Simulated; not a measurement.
A run. Input:

Input:
```yaml
crystal:
  lattice:
    - [2.8518622036, 0.0, 0.0]
    - [0.0, 2.8518622036, 0.0]
    - [0.0, 0.0, 2.8518622036]
  atoms:
    - { symbol: Al, position: [0.0, 0.0, 0.0] }
    - { symbol: Co, position: [0.5, 0.5, 0.5] }
kpoints:
  mp_grid: { grid: [14, 14, 14] }
  band_path:
    path:
      - [[0.0, 0.0, 0.0], [0.0, 0.5, 0.0], [0.5, 0.5, 0.0], [0.0, 0.0, 0.0], [0.5, 0.5, 0.5], [0.0, 0.5, 0.0]]  # Γ-X-M-Γ-R-X
      - [[0.5, 0.5, 0.5], [0.5, 0.5, 0.0]]  # R-M
    npoints: 18
basis: { xc_grid: 2 }
hamiltonian:
  xc: pbe
  pseudopotentials: { kind: paw }
scf:
  n_extra_bands: 8
  convergence: { dr2_threshold: 0.0000000001 }
  occupations: { method: gaussian, width: 0.1 }
checkpoint: { write: metal.run }
output:
  forces: true
  stress: true
  eigenvalues: true
  cutoff_correction: 700 eV
  dos:
    e_range: [-15.0, 12.0]
    de: 0.05
    nscf_kmesh: { grid: [22, 22, 22] }
    projected: { site_lists: { cell: [Al, Co] } }
```

Output (shortened):

```
Pseudopotential: Al, paw, valence charge 3
Pseudopotential: Co, paw, valence charge 17
Functional definition: PBE
Crystal: 2 atoms, lattice volume = 23.195 Å³
Basis set: ecut = 420 eV, 461 PW (Γ), exchange–correlation on 40×40×40 points (8 copies of the dense FFT grid, shifted against one another)
Bands: 18, of which v1, the nominal top of the filled ones, is band 10 counted from 1 (9 counted from 0)
Symmetry: 48 space group operations
Space group: Pm-3m (ITA 221), of the structure as read, at distance tolerance 2.9e-5 Å
k-points: 120 of 2744
SCF iter   1: F=—  HF=-5664.842026 eV  |F-HF|=—  |Δ(HF+E_count)|=         —  Δρ=9.22e-3  dr2=1.36e-2  ethr=1.77e-3  ⟨swp⟩=4.7  Hψ=9446  notcnv=0  defer=139
preconditioner: auto → none
SCF iter   2: F=—  HF=-5664.841261 eV  |F-HF|=—  |Δ(HF+E_count)|=   7.64e-4  Δρ=5.19e-3  dr2=4.82e-3  ethr=6.82e-5  ⟨swp⟩=1.0  Hψ=3120  notcnv=0  defer=164
SCF iter   3: F=—  HF=-5664.840773 eV  |F-HF|=—  |Δ(HF+E_count)|=   4.89e-4  Δρ=6.90e-4  dr2=8.27e-5  ethr=2.41e-5  ⟨swp⟩=1.0  Hψ=1878  notcnv=0  defer=164
SCF iter   4: F=—  HF=-5664.840824 eV  |F-HF|=—  |Δ(HF+E_count)|=   5.13e-5  Δρ=1.29e-4  dr2=9.70e-7  ethr=4.13e-7  ⟨swp⟩=1.9  Hψ=2258  notcnv=0  defer=164
SCF iter   5: F=—  HF=-5664.840822 eV  |F-HF|=—  |Δ(HF+E_count)|=   1.79e-6  Δρ=2.18e-5  dr2=4.84e-8  ethr=4.85e-9  ⟨swp⟩=2.7  Hψ=3110  notcnv=0  defer=164
SCF iter   6: F=—  HF=-5664.840822 eV  |F-HF|=—  |Δ(HF+E_count)|=   5.56e-9  Δρ=4.91e-6  dr2=2.25e-9  ethr=2.42e-10  ⟨swp⟩=1.3  Hψ=2038  notcnv=0  defer=164
SCF iter   7: F=-5664.840822 eV  HF=-5664.840822 eV  |F-HF|=1.82e-12  |Δ(HF+E_count)|=  2.65e-10  Δρ=1.02e-7  dr2=9.95e-13  ethr=1.00e-12  ⟨swp⟩=6.8  Hψ=9429  notcnv=0
SCF 1 converged in 7 iterations: F = -5664.840822 eV  dr2 = 9.95e-13
NSCF: frozen V_eff on 110 k-points
NSCF: frozen V_eff on 364 k-points
SCF converged after 7 iterations
Free energy (F): -5664.840822 eV
Harris-Foulkes:  -5664.840822 eV  (|F-HF|=1.82e-12)
Internal energy: -5664.837154 eV  (E = F + TS)
E sigma→0 (E₀):  -5664.838988 eV
Entropy (-TS):   -0.003668 eV (-1.834 meV/atom)
Estimated correction to a cutoff of 700 eV: -0.004138 eV
Fermi energy:    14.471237 eV
--- Per-component energies (eV) ---
  E_band       = -284.606147
  E_kinetic    = 483.225667
  E_local      = -3674.695139  (includes V_loc(G=0)·N_el)
  E_nonlocal   = 466.470057
  E_hartree    = 1587.173921
  E_xc         = -200.732865
  E_vxc        = -236.795283  (∫ρ·V_xc dr)
  E_paw        = -1985.182969  (= ΣΔE_a)
  E_vpaw       = -497.159422  (= ΣTr[D̂ρ^β])
  E_aug_tail   = 0.000059  (compensation charges beyond the density's cutoff)
  E_ewald      = -2341.095886
  E_smearing   = -0.003668  (= −TS)
  E_closure    = 0.000000  (closes the sum)
  Σ components = -5664.840822   (vs F -5664.840822, Δ=0.00e0)
  [band-id]    e_kinetic+e_local+e_nonlocal+2·e_hartree+e_vxc+e_vpaw+e_augmentation_tail = -284.606218   (vs E_band -284.606147, Δ=-7.04e-5)
--- Forces (eV/Å), atoms counted from 1 ---
  atom   1  Al     0.00000000     0.00000000     0.00000000
  atom   2  Co     0.00000000     0.00000000     0.00000000
  max |Σ_I F_I| component: 0.0 eV/Å
--- Stress (GPa, compression-positive) ---
        0.008379       0.000000       0.000000
        0.000000       0.008379       0.000000
        0.000000       0.000000       0.008379
  P = ⅓ Tr σ = 0.0084 GPa (0.084 kbar)
--- Band table (eV; the first three rows and the last of 120) ---
  k-point 0: bands = ["-80.2815", "-43.5747", "-43.5747", "-43.5747", "3.3639", "11.4882", "11.4882", "13.6185", "13.6185", "13.6185", "20.3796", "20.3796", "20.3796", "23.1408", "23.1408", "29.5259", "35.7610", "35.7610"]
  k-point 1: bands = ["-80.2813", "-43.5768", "-43.5745", "-43.5745", "3.4606", "11.4783", "11.5152", "13.5659", "13.5659", "13.6240", "19.4635", "20.5146", "20.5146", "23.1275", "23.9838", "29.8387", "34.7421", "34.7421"]
  k-point 2: bands = ["-80.2809", "-43.5827", "-43.5741", "-43.5741", "3.7491", "11.4202", "11.5920", "13.4251", "13.4251", "13.6396", "17.9369", "20.9033", "20.9033", "23.0883", "25.2647", "30.8203", "33.0660", "33.0660"]
  k-point 119: bands = ["-80.2724", "-43.6087", "-43.6087", "-43.6087", "10.5095", "10.5095", "10.5095", "14.2627", "14.2627", "16.7884", "16.7884", "16.7884", "18.5396", "19.7788", "19.7788", "19.7788", "23.5488", "41.9315"]
```

Cost: roughly 6 core-seconds on shared cores.

The PBE relaxation kept the symmetry of its start. The run is not spin-polarised.

Potentials: the later of the program's two PAW sets.

The program is a plane-wave DFT code.
